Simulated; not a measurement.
YNi$_{2}$P$_{2}$ in space group I4/mmm (No. 139; Y on 2a, Ni on 4d, P on 4e) is relaxed with plane-wave PAW r²SCAN. What lattice parameters of the conventional cell result?

a = 3.861 Å, c = 9.336 Å.

Give the free coordinates with the occupied sites.

In one choice of origin and axes:

```tsv
atom	site	symmetry	x	y	z
Y	2a	4/mmm	0.0000	0.0000	0.0000
Ni	4d	-4m2	0.0000	0.5000	0.2500
P	4e	4mm	0.0000	0.0000	0.3757
```

Is it a metal or does it have a gap at this level?

No gap at this level.

The first step of the workflow began from a Materials Project structure, measured or hypothetical; the Crystallography Open Database files this formula in space group No. 139, but the cells were not matched. Whether it is the stable phase at ambient conditions was not checked. The cell was relaxed with r²SCAN under the symmetry of its start; its stability against distortions is not shown here. The run is not spin-polarised. Spin–orbit coupling is left out wherever it is not named.

Potentials: the later of the program's two PAW sets.
